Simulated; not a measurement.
The relaxed structure here is a generated cell of Ge2Pd: the first start was made by placing the elements on the sites of a structure type, and the end was not matched to a known phase here, so it may be hypothetical.

A relaxed structure of Ge₂Pd. All values below come from r2SCAN (plane waves to 500 eV, PAW, scalar-relativistic).

```cif
data_Ge4Pd2
_chemical_formula_sum 'Ge4 Pd2'
_space_group_name_H-M_alt 'P 1'
_space_group_IT_number 1
_cell_length_a 8.93718
_cell_length_b 8.93718
_cell_length_c 8.93718
_cell_angle_alpha 154.406
_cell_angle_beta 154.406
_cell_angle_gamma 36.510
loop_
_space_group_symop_operation_xyz
  'x, y, z'
loop_
_atom_site_label
_atom_site_type_symbol
_atom_site_fract_x
_atom_site_fract_y
_atom_site_fract_z
_atom_site_occupancy
Ge1 Ge 0.33245 0.33245 0.00000 1
Ge2 Ge 0.41755 0.91755 0.50000 1
Ge3 Ge 0.66755 0.66755 0.00000 1
Ge4 Ge 0.08245 0.58245 0.50000 1
Pd1 Pd 0.75000 0.25000 0.50000 1
Pd2 Pd 0.00000 0.00000 0.00000 1
```

Task: Determine the symmetry and give the standard cell with its independent sites.

Result: Space group I4₁/amd, origin choice 1 (No. 141); a = b = 3.9591 Å, c = 16.9748 Å, α = β = γ = 90.00°

| atom | site | symmetry | x | y | z |
|---|---|---|---|---|---|
| Ge | 8e | 2mm. | 0.0000 | 0.0000 | 0.3325 |
| Pd | 4a | -4m2 | 0.0000 | 0.0000 | 0.0000 |

Task: Give the shortest distances between elements (the closest pairs, up to four, under 3.6 Å).

Result: Ge–Pd 2.42 Å; Ge–Ge 2.45 Å.

The volume per atom comes out as 22.17 Å³ and the band gap is zero (metallic). The density of states at the Fermi level is about 0.44 states/eV/atom (0.05 eV Fermi–Dirac broadening, 17×17×17 k-mesh).

No spin polarisation in the result.

The run could not lose the symmetry of its start, so the end can be a saddle point.
